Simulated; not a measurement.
Data sheet: TaS₂ (DFT)

TaS2:
```yaml
crystal:
  lattice:
    - [1.66805, 0.96305, 6.38751]
    - [-1.66805, 0.96305, 6.38751]
    - [0.00000, -1.92610, 6.38751]
  atoms:
    - { symbol: Ta, position: [0.16674, 0.16674, 0.16674] }
    - { symbol: S, position: [0.58101, 0.58101, 0.58101] }
    - { symbol: S, position: [0.41924, 0.41924, 0.41924] }
```

Space group R3m (No. 160); conventional cell a = 3.336 Å, b = 3.336 Å, c = 19.163 Å, α = 90.00°, β = 90.00°, γ = 120.00°.

Method: plane-wave PAW r²SCAN. Geometry: relaxed at this level of theory. Other levels are named where they apply.

### Cell and energy

* **Volume per atom**: 20.52 Å³
* **Density**: 6.61 g/cm³
* **Formation energy from the elements (no fitted shifts)**: -1.19 eV/atom

### Electronic structure

- Electronic character: metallic (no gap)
- Density of states at the Fermi level: 0.77 states/eV per atom (mean over ±0.08 eV)

The workflow started from a Materials Project entry (that database holds measured and hypothetical structures alike); the Crystallography Open Database copy checked does not list it. It is not the phase usual at ambient conditions (space group No. 164). The cell was relaxed with r²SCAN under the symmetry of its start; its stability against distortions is not shown here. No spin polarisation was allowed. A crystal of weakly bound layers computed without a dispersion correction: the cell and the soft elastic constants depend strongly on that. With an odd number of electrons in the cell and no spin polarisation, the count alone makes it a metal. The references are the lowest solids computed at this level, not always the standard phases. Scalar-relativistic: spin–orbit coupling is off unless named, which matters more the heavier the elements.

Potentials: the later of the program's two PAW sets.
